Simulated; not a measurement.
Te₂W:
```
Te2W
1.0
    1.75947     1.01583     7.33994
   -1.75947     1.01583     7.33994
    0.00000    -2.03166     7.33994
W Te
1 2
Direct
  0.00000   0.00000   0.00000
  0.24890   0.24890   0.24890
  0.75110   0.75110   0.75110
```

Relaxed with PBE. Special points in fractions of this cell's reciprocal vectors: Γ (0.000, 0.000, 0.000); T (0.500, 0.500, 0.500); H2 (0.821, 0.179, 0.500); H0 (0.500, -0.179, 0.179); L (0.500, 0.000, 0.000); S0 (0.340, -0.340, 0.000); S2 (0.660, 0.000, 0.340); F (0.500, 0.000, 0.500).

Task: List the band energies nearest the Fermi level at these points for plane-wave PAW PBE.

Result: In eV from the Fermi level; about four levels below and three above (degenerate sets whole), none deeper than 8.9 eV; points with the same levels are listed once.

```json
[
 {"k": "Γ", "below": "-1.78 -1.67 -0.68 -0.68", "above": "1.20 1.20 3.55 3.55"},
 {"k": "T", "below": "-2.62 -2.62 -0.78 -0.67 -0.67", "above": "1.08 1.08 3.69 3.69"},
 {"k": "H2", "below": "-4.13 -3.29 -3.20 -0.03", "above": "0.41 0.68 2.55"},
 {"k": "L", "below": "-3.07 -2.69 -1.96 -0.83", "above": "1.05 1.49 2.24"},
 {"k": "S0", "below": "-4.10 -3.36 -3.19 -0.01", "above": "0.47 0.60 2.41"},
 {"k": "F", "below": "-3.01 -2.76 -2.10 -1.04", "above": "1.05 1.21 2.16"}
]
```

Space group R-3m. A made-up cell: these elements were put on the sites of a structure type; neither database checked (COD, Materials Project) lists it. COD files the formula under space group No. 31, so this cell is another polymorph or a model. Its standing as an ambient phase is unchecked. Symmetry was held in the PBE relaxation; its stability against distortions is not shown here. No spin polarisation was allowed. A crystal of weakly bound layers computed without a dispersion correction: the cell and the soft elastic constants depend strongly on that. Spin–orbit coupling is left out wherever it is not named.

Potentials: the later of the program's two PAW sets.
